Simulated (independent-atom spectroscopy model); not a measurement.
Calculated: specular X-ray reflectivity by Parratt recursion with Névot-Croce roughness and Henke factors; no beam divergence or background; θ is the grazing angle of incidence, not 2θ. Photon energy 6930.3 eV (λ = 1.7890 Å).

Task: A film of B₄C lies on Si (density 2.33 g/cm³, roughness 0.77 nm). What thickness, density and surface roughness give this curve?

(θ (°), log₁₀ R): (0.090, 0.00), (0.130, 0.00), (0.170, 0.00), (0.210, 0.00), (0.250, -0.07), (0.290, -0.87), (0.330, -1.44), (0.370, -1.93), (0.410, -1.84), (0.450, -2.05), (0.490, -2.47), (0.530, -2.55), (0.570, -2.50), (0.610, -2.68), (0.650, -3.01), (0.690, -3.05), (0.730, -2.99), (0.770, -3.12), (0.810, -3.38), (0.850, -3.45), (0.890, -3.38), (0.930, -3.45), (0.970, -3.67), (1.010, -3.78), (1.050, -3.71), (1.090, -3.74), (1.130, -3.90), (1.170, -4.04), (1.210, -4.01), (1.250, -3.99), (1.290, -4.11), (1.330, -4.25), (1.370, -4.26), (1.410, -4.23), (1.450, -4.30), (1.490, -4.43), (1.530, -4.48), (1.570, -4.45), (1.610, -4.48), (1.650, -4.58), (1.690, -4.66), (1.730, -4.65), (1.770, -4.66), (1.810, -4.73), (1.850, -4.81), (1.890, -4.83), (1.930, -4.83), (1.970, -4.87), (2.010, -4.95), (2.050, -4.98)

Result: The curve was made with thickness 29.3 nm, density 2.15 g/cm³ and roughness 0.12 nm. In a fit the fringe spacing fixes the thickness, the fringe contrast the density (the film is lighter than the substrate, whose critical angle can dominate), and the decay at high angle the roughness. Three successive clear minima on this grid, from 1.17° to 1.53°, give λ/(2Δsin θ) ≈ 28 nm without a refraction correction.
